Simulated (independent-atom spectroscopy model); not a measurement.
X-ray fluorescence of P₂Pt₅

Material: P₂Pt₅, density 15.901 g/cm³ (from a DFT-relaxed cell). Calculated with the Sherman equation for a thick sample under monochromatic light: primary fluorescence only, ideal detector. Only a fixed set of main lines is modelled (Kα, Kβ; from Sc Lℓ, Lη, Lα, Lβ1-4,6,15, Lγ1-3; from Gd Mα and Mβ, which are rough), and Siegbahn partners within 80 eV are merged at their weighted mean. Lines under 1 keV or 0.3 % are left out.

Input settings:

```yaml
task: "xrf"
elements: ["P", "Pt"]
counts: [2, 5]
density: 15.901   # g/cm^3
photon_energy: 15.0   # keV
incidence_angle: 90   # deg
take_off_angle: 30   # deg
```

Conditions: 15 keV photons, incidence 90°, take-off 30° from the surface.

```csv
energy (keV),assignment,relative intensity,depth (μm)
2.050,"Pt Mα1,2",3.0,0.30
2.127,Pt Mβ,1.5,0.28
8.266,Pt Lℓ,4.4,1.3
9.362,Pt Lα2,11.2,1.5
9.443,Pt Lα1,100.0,1.6
9.975,Pt Lη,1.9,1.7
10.840,Pt Lβ6,1.6,1.9
10.854,Pt Lβ4,6.4,1.9
11.071,Pt Lβ1,79.6,2.0
11.235,Pt Lβ3,7.9,2.0
11.248,"Pt Lβ2,15",26.5,2.0
12.942,Pt Lγ1,11.7,1.5
13.273,Pt Lγ2,1.3,1.6
13.361,Pt Lγ3,1.3,1.3
```

The depth is the 1/e sampling depth of each line in this geometry.

No peak is listed for P: its lines are not excited, lie outside the range or fall under the cut.
